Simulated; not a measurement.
Ti₃N₂O₂:
```
CELL_PARAMETERS angstrom
      2.98684     0.00000     0.00000
     -1.49342     2.58668     0.00000
      0.00000     0.00000    40.00000
ATOMIC_POSITIONS crystal
  O  0.00000 0.00000 0.41539
  Ti 0.33333 0.66667 0.43841
  N  0.66667 0.33333 0.46914
  Ti 0.00000 0.00000 0.50000
  N  0.33333 0.66667 0.53086
  Ti 0.66667 0.33333 0.56159
  O  0.00000 0.00000 0.58461
```
Free-standing layer in the xy plane with vacuum along z and no interaction between images.

Relaxed with r²SCAN+D4. Special points in fractions of this cell's reciprocal vectors: Γ (0.000, 0.000, 0.000); M (0.500, 0.000, 0.000); K (0.333, 0.333, 0.000).

### Question
List the band energies nearest the Fermi level at these points for plane-wave PAW r²SCAN+D4.

### Answer
In eV from the Fermi level; about four levels below and three above (degenerate sets whole), none deeper than 8.9 eV; points with the same levels are listed once.

```csv
k,below,above
Γ,-2.67 -2.67 -0.30 -0.30,0.12 0.29 0.29
M,-4.73 -3.93 -3.81 -1.40,0.19 1.19 1.50
K,-4.87 -4.87 -4.54 -4.38,0.52 0.52 0.91 0.91
```

Space group P-3m1 (M3X2T2 MXene-type). The layer was typed in or built on a layer type; whether it exists free-standing was not checked. The r²SCAN+D4 relaxation kept the symmetry of its start; whether a distortion lowers the energy is not shown. The run is not spin-polarised. Without spin polarisation and U, an open-shell compound can come out a false metal.

Potentials: the later of the program's two PAW sets.
